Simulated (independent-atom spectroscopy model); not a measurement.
# X-ray reflectivity of Co / Al / Hf / SnO₂ / SiC

Calculated: specular X-ray reflectivity by Parratt recursion with Névot-Croce roughness and Henke factors; no beam divergence or background; θ is the grazing angle of incidence, not 2θ. Photon energy 17479.3 eV; layers from the top.

```
layer  density (g/cm³)  thickness (nm)  roughness of its top (nm)
   Co             8.08              16                       0.49
   Al             2.41            40.4                       0.62
   Hf            12.18            2.73                        0.9
 SnO₂             5.97            36.9                       0.49
  SiC             3.21       substrate                       0.95
```

(θ (°), log₁₀ R): (0.060, -0.01), (0.070, -0.01), (0.080, -0.02), (0.090, -0.02), (0.100, -0.02), (0.110, -0.03), (0.120, -0.03), (0.130, -0.04), (0.140, -0.04), (0.150, -0.05), (0.160, -0.09), (0.170, -0.08), (0.180, -0.14), (0.190, -0.43), (0.200, -0.33), (0.210, -0.80), (0.220, -1.89), (0.230, -0.95), (0.240, -2.86), (0.250, -0.93), (0.260, -0.83), (0.270, -1.54), (0.280, -1.44), (0.290, -1.20), (0.300, -1.72), (0.310, -1.98), (0.320, -1.57), (0.330, -2.63), (0.340, -1.90), (0.350, -1.46), (0.360, -1.71), (0.370, -3.18), (0.380, -1.75), (0.390, -1.79), (0.400, -2.49), (0.410, -2.55), (0.420, -2.21), (0.430, -3.00), (0.440, -2.55), (0.450, -2.15), (0.460, -2.55), (0.470, -3.16), (0.480, -2.25), (0.490, -2.31), (0.500, -3.06), (0.510, -3.16), (0.520, -2.63), (0.530, -3.18), (0.540, -3.74), (0.550, -3.01), (0.560, -3.31), (0.570, -3.84), (0.580, -2.88), (0.590, -2.92), (0.600, -3.47), (0.610, -3.44), (0.620, -3.03), (0.630, -3.42), (0.640, -4.63), (0.650, -3.83)

The reflectivity stays below one half from 0.19° on. Away from its ends the grid shows 15 minima deeper than 0.02 in log₁₀ R, and log₁₀ R is -3.8 at 0.65°. Above the critical angle this step would barely resolve the fastest fringes.
